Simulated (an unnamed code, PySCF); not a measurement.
Problem. A design asks for atomisation energy 660 to 930 kcal/mol (CCSD(T)/CBS(cc-pV(T+d)Z,cc-pV(Q+d)Z) + [CCSDT(Q) - CCSD(T)]/cc-pV(D+d)Z + core + X2C, the unnamed code); orbital gap 6.3 to 10 eV (r2SCAN/def2-TZVP, PySCF). Which of the computed substances qualify?

Solution. One answer among several that fit: 

```json
[
 {"substance": "H3FO3Si (SMILES O[Si](O)(O)F)", "atomisation energy": "824.3 kcal/mol", "orbital gap": "8.39 eV", "conditions": "electronic, to ground-state atoms. No spin-orbit coupling; gas phase, geometry TPSSh-D3(BJ)/def2-SVP"}
]
```

Stability and synthesis are not judged here.
